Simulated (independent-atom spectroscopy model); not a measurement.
Calculated thin-foil intensities (RBEB ionisation, xraylib yields and rates) for an ideal detector. Only a fixed set of main lines is modelled (Kα, Kβ; from Sc Lℓ, Lη, Lα, Lβ1-4,6,15, Lγ1-3; from Gd Mα and Mβ, which are rough), and Siegbahn partners within 80 eV are merged at their weighted mean. Lines under 0.5 % are left out. Conditions: 80 keV beam, spectrum up to 10 keV.

Problem. Every element of the compound shows at least one peak. Which elements are present, and in what ratio?

```tsv
energy (keV)	relative intensity
1.239	60.6
1.272	23.5
2.377	3.7
2.519	1.1
2.696	100.0
2.834	36.2
2.906	8.4
2.923	0.69
3.001	6.7
3.144	2.5
3.188	3.7
3.364	1.4
3.437	1.2
3.604	97.1
3.844	42.2
3.915	16.1
3.980	0.75
4.101	12.3
4.349	5.4
4.600	3.3
5.546	3.4
6.269	80.4
6.284	0.95
6.940	6.8
6.977	35.1
7.097	9.5
7.116	0.78
7.367	13.6
8.105	6.1
8.413	4.0
```

In this model the signal per atom, relative to the largest, is 0.804 for the peak at 6.269, 1.00 for the peak at 2.696, 0.971 for the peak at 3.604.

Solution. TbSbRh. Assignments: 1.239 Tb Mα1,2, 1.272 Tb Mβ, 2.377 Rh Lℓ, 2.519 Rh Lη, 2.696 Rh Lα1,2, 2.834 Rh Lβ1, 2.906 Rh Lβ3,4, 2.923 Rh Lβ6, 3.001 Rh Lβ2,15, 3.144 Rh Lγ1, 3.188 Sb Lℓ, 3.364 Rh Lγ2,3, 3.437 Sb Lη, 3.604 Sb Lα1,2, 3.844 Sb Lβ1, 3.915 Sb Lβ3,4, 3.980 Sb Lβ6, 4.101 Sb Lβ2,15, 4.349 Sb Lγ1, 4.600 Sb Lγ2,3, 5.546 Tb Lℓ, 6.269 Tb Lα1,2, 6.284 Tb Lη, 6.940 Tb Lβ4, 6.977 Tb Lβ1, 7.097 Tb Lβ3, 7.116 Tb Lβ6, 7.367 Tb Lβ2,15, 8.105 Tb Lγ1, 8.413 Tb Lγ2,3. Intensity over signal per atom gives Tb 80.4/0.804 ≈ 100, Rh 100.0/1.00 ≈ 100, Sb 97.1/0.971 ≈ 100, in the ratio 1 : 1 : 1.
